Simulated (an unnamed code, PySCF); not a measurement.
C2H3F3 (SMILES CC(F)(F)F): properties at several levels of theory

```
quantity                             value                                                                             level  conditions
--------------------------  --------------  --------------------------------------------------------------------------------  ----------
dipole moment                       2.52 D                                                               HF/def2-TZVP, PySCF         [1]
dipole moment                       2.14 D                                                              PBE/def2-TZVP, PySCF         [1]
highest occupied level           -15.37 eV                                                               HF/def2-TZVP, PySCF         [1]
highest occupied level            -9.09 eV                                                              PBE/def2-TZVP, PySCF         [1]
mean static polarisability      25.3 bohr³                                                               HF/def2-TZVP, PySCF         [1]
mean static polarisability      28.5 bohr³                                                              PBE/def2-TZVP, PySCF         [1]
orbital gap                       19.19 eV                                                               HF/def2-TZVP, PySCF         [1]
orbital gap                        9.70 eV                                                              PBE/def2-TZVP, PySCF         [1]
atomisation energy          762.4 kcal/mol  CCSD(T)/CBS(cc-pVTZ,cc-pVQZ) + [CCSDT(Q) - CCSD(T)]/cc-pVDZ + core + X2C, unnamed        [2]
```

[1] gas phase, geometry B3LYP-D3(BJ)/def2-SVP. [2] electronic, to ground-state atoms. No spin-orbit coupling.

Levels differ between rows, so values are not all on one footing.

The unnamed code is a quantum-chemistry and plane-wave program.
